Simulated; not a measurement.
An input:

Input:
```yaml
crystal:
  lattice:
    - [4.7171121734, 0.0, 0.0]
    - [0.0, 4.7171121734, 0.0]
    - [0.0, 0.0, 3.1286863233]
  atoms:
    - { symbol: Zn, position: [0.5, 0.5, 0.5] }
    - { symbol: Zn, position: [0.0, 0.0, 0.0] }
    - { symbol: F, position: [0.6961642287, 0.6961642287, 0.0] }
    - { symbol: F, position: [0.3038357713, 0.3038357713, 0.0] }
    - { symbol: F, position: [0.8038357713, 0.1961642287, 0.5] }
    - { symbol: F, position: [0.1961642287, 0.8038357713, 0.5] }
kpoints:
  mp_grid: { grid: [6, 6, 9] }
  band_path:
    path:
      - [[0.0, 0.0, 0.0], [0.0, 0.5, 0.0], [0.5, 0.5, 0.0], [0.0, 0.0, 0.0], [0.0, 0.0, 0.5], [0.0, 0.5, 0.5], [0.5, 0.5, 0.5], [0.0, 0.0, 0.5]]  # Γ-X-M-Γ-Z-R-A-Z
      - [[0.0, 0.5, 0.0], [0.0, 0.5, 0.5]]  # X-R
      - [[0.5, 0.5, 0.0], [0.5, 0.5, 0.5]]  # M-A
      - [VBM, CBM]
    npoints: 12
basis: { xc_grid: 2 }
hamiltonian:
  xc: pbesol
  pseudopotentials: { kind: paw }
scf:
  n_extra_bands: 12
  convergence: { dr2_threshold: 0.0000000001 }
  occupations: { method: fixed }
checkpoint: { write: static.run }
output:
  forces: true
  stress: true
  eigenvalues: true
  cutoff_correction: 700 eV
  dos:
    e_range: [-15.0, 12.0]
    de: 0.05
    nscf_kmesh: { grid: [9, 9, 13] }
    projected: { site_lists: { cell: [F, Zn] } }
```

Q: How many symmetry operations and irreducible k-points will the run report?

A: 16 operations, 50 of 324 k-points.

Q: With a cutoff of 420 eV, how many plane waves at Γ?

A: 1395.

It took about 40 core-seconds (a rough figure) on shared server cores.

Space group P4_2/mnm (rutile). The PBEsol relaxation kept the symmetry of its start.

Potentials: the later of the program's two PAW sets.

The program is a plane-wave DFT code.
